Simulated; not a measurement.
According to plane-wave PAW PBE, Mg2Ga5 in the tetragonal phase (I4/mmm; Mg on 8h, Ga on 16n, Ga on 4e) relaxes to a = 8.707 Å, c = 7.158 Å. Against the elements it lies at -0.12 eV/atom, with no fitted shifts.

Electronic character: metallic (no gap).

The first step of the workflow began from a Materials Project structure, measured or hypothetical; the Crystallography Open Database copy checked does not list it. Its standing as an ambient phase is unchecked. Symmetry was held in the PBE relaxation; whether a distortion lowers the energy is not shown. Axis ratios of metals converge slowly with the k-mesh, so a and c are less sure than the volume. The references are the lowest solids computed at this level, not always the standard phases. Scalar-relativistic: spin–orbit coupling is off unless named, which matters more the heavier the elements.

Potentials: the earlier of the program's two PAW sets.
